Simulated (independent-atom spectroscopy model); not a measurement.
EuSn: ion backscattering

Material: EuSn, density 6.91 g/cm³ (from a DFT-relaxed cell). Calculated for a thin film: kinematic factor at the mean atomic weight, Rutherford cross section in the laboratory frame with L'Ecuyer screening, area = atoms × cross section. Energy loss, isotope splitting and nuclear resonances are left out, resolution is ideal, and atoms about as light as the ion give no peak.

Conditions: 1.5 MeV ⁴He ions, scattering angle 165°.

| energy (keV) | assignment | relative intensity | kinematic factor | cross section (b/sr) |
| --- | --- | --- | --- | --- |
| 1314 | Sn | 63.2 | 0.8758 | 5.87 |
| 1352 | Eu | 100.0 | 0.9016 | 9.29 |
